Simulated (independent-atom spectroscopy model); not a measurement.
## X-ray reflectivity of W / Si

Model calculation of the specular X-ray reflectivity by Parratt recursion with Névot-Croce roughness and Henke factors; no beam divergence or background; θ is the grazing angle of incidence, not 2θ. Photon energy 8047.8 eV; layers from the top.

```csv
layer,density (g/cm³),thickness (nm),roughness of its top (nm)
W,18.57,26.6,0.57
Si,2.33,substrate,0.7
```

(θ (°), log₁₀ R): (0.090, -0.01), (0.130, -0.02), (0.170, -0.03), (0.210, -0.03), (0.250, -0.04), (0.290, -0.05), (0.330, -0.06), (0.370, -0.07), (0.410, -0.09), (0.450, -0.11), (0.490, -0.16), (0.530, -0.28), (0.570, -0.65), (0.610, -0.88), (0.650, -1.22), (0.690, -1.15), (0.730, -1.82), (0.770, -1.54), (0.810, -1.59), (0.850, -2.32), (0.890, -1.98), (0.930, -1.88), (0.970, -2.45), (1.010, -2.60), (1.050, -2.20), (1.090, -2.43), (1.130, -3.19), (1.170, -2.71), (1.210, -2.56), (1.250, -2.97), (1.290, -3.51), (1.330, -2.95), (1.370, -2.94), (1.410, -3.47), (1.450, -3.71), (1.490, -3.25), (1.530, -3.32), (1.570, -3.90), (1.610, -3.95), (1.650, -3.57), (1.690, -3.69), (1.730, -4.27), (1.770, -4.22), (1.810, -3.90), (1.850, -4.04), (1.890, -4.60), (1.930, -4.52), (1.970, -4.24), (2.010, -4.39), (2.050, -4.91)

The reflectivity stays below one half from 0.57° on. Away from its ends the grid shows 10 minima deeper than 0.02 in log₁₀ R, and log₁₀ R is -4.9 at 2.05°.
